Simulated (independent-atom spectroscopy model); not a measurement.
**Electron backscattering and penetration of NdTlZn**

Material: NdTlZn, density 9.283 g/cm³ (from a DFT-relaxed cell). Monte Carlo simulation with 6000 electron tracks, free-atom Dirac elastic cross sections and the Joy-Luo stopping power; no straggling, secondaries or channelling.

Beam tilt 0° from the normal.

```
beam (keV)  backscatter coefficient  mean exit energy / beam energy  depth holding 99 % of tracks (nm)  median deposition depth (nm)  radius holding 90 % of exits (nm)
         5                     0.42                            0.74                                130                            38                                 66
         7                     0.42                            0.75                                210                            61                                100
        30                     0.45                            0.76                               2000                           580                               1000
```

Run: 1.3 s of CPU time on 1 thread of Intel(R) Xeon(R) Processor @ 2.60GHz (shared host), peak memory 0.87 GiB.
